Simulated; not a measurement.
# Relaxing an invented AgPtO₃ structure

The calculation used an electronic-structure code, DFT PBE, scalar-relativistic, plane waves, PAW. Cutoff 420 eV, Gaussian smearing, Γ-centred meshes. Cell and atoms relax first on a coarse mesh, the cell is then made exact in the group found at 0.06 to 0.08 Å, and last on a converged mesh; the steps can't lower the symmetry of their start. No spin polarisation.

The guess for AgPtO₃ was made by a generator: species swapped into a database cell of AgBiO3 (Cmmm, No. 65), with Pt on the Bi sites. The dimensions are guesses.

```xyz
10
Lattice="3.7050 -5.0137 0.0000 3.7050 5.0137 0.0000 0.0000 0.0000 3.2539" Properties=species:S:1:pos:R:3 pbc="T T T"
Ag    0.0000    0.0000    0.0000
Ag    3.7050    0.0000    0.0000
Pt    1.8525    2.5068    1.6270
Pt    1.8525   -2.5068    1.6270
O     1.3140    1.3297    0.0000
O     1.3140   -1.3297    0.0000
O     3.7050    1.4265    1.6270
O     3.7050   -1.4265    1.6270
O     6.0960   -1.3297    0.0000
O     6.0960    1.3297    0.0000
```

Energies over the elements count from the elements' standard structures at the same level (O₂ as a molecule), with no fitted energy shifts.

Question: What does it relax into?

Answer: The symmetry stays Cmmm (No. 65). The volume per atom grows by 3.1 %, from 12.1 to 12.5 Å³. The shortest distance goes from 1.87 Å (Ag–O) to 2.03 Å (Pt–O). Conventional cell: a = 7.347 Å, b = 10.754 Å, c = 3.156 Å. Ag on its first site is surrounded by 4 O at 2.12 Å; around Ag on its second site lie 4 O at 2.41 Å and 4 O at 2.56 Å; Pt has 6 O at 2.03 Å; around O on a site of symmetry m lie 2 Pt at 2.03 Å, 1 Ag at 2.12 Å, 3 O at 2.56–2.67 Å and 1 Ag at 2.56 Å; around O on a site of symmetry m2m lie 2 Pt at 2.03 Å and 2 Ag at 2.41 Å.

Space group Cmmm (No. 65). a = 7.347 Å, b = 10.754 Å, c = 3.156 Å, α = 90.00°, β = 90.00°, γ = 90.00°
```tsv
atom	site	symmetry	x	y	z
Ag	2a	mmm	0.0000	0.0000	0.0000
Ag	2b	mmm	0.5000	0.0000	0.0000
Pt	4f	..2/m	0.2500	0.2500	0.5000
O	8p	..m	0.2121	0.1340	0.0000
O	4j	m2m	0.5000	0.1696	0.5000
```

Question: Give its energy and gap.

Answer: The energy over the elements is −0.35 eV/atom. The gap on the 6×6×10 mesh of the 10-atom cell is 0 eV (a metal).

Whether it is stable depends on the other phases of the system, which aren't compared here.

The last run used Gaussian smearing of 0.10 eV. Spin–orbit coupling, which can matter for Pt, is left out. A later test with randomly moved atoms came back to the same energy, though modes that don't fit the test's cell weren't probed.

Wall-clock times with 10 atoms in the input, where recorded: PBE single point (2 runs), 83 to 84 s each; PBE cell relaxation (2 runs), 36 s to 6.4 min each. They ran on one thread of Arm Neoverse V1. Launch command: `dft run input.yaml --threads 1 --pin off --max-ram 2560MiB --backend cpu --events-out ev --progress --plain --runs-dir out`. The times give a sense of scale, and aren't a controlled comparison. The hosts were shared, and the program was a development build.
